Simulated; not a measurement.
Question: Monolayer TaP$_{4}$Si$_{2}$ (MA2Z4 (prismatic core, outer Z over the empty site)-type, P-6m2 in the vacuum cell, 7 atoms) is relaxed with DFT-PBE with PAW potentials. What in-plane lattice and thickness result?

Answer: a = 3.540 Å; 9.40 Å between the outermost nuclei.

Electronic character: metallic. Work function: 5.29 eV. Gap with spin–orbit coupling: none.

The layer was typed in or built on a layer type; whether it exists free-standing was not checked. Symmetry was held in the PBE relaxation; its stability against distortions is not shown here. The workflow began spin-polarised and lost its moments. The cell computed holds a single Ta atom, so no antiferromagnetic order was within reach. Scalar-relativistic: spin–orbit coupling is off unless named, which matters more the heavier the elements.

Potentials: the later of the program's two PAW sets.
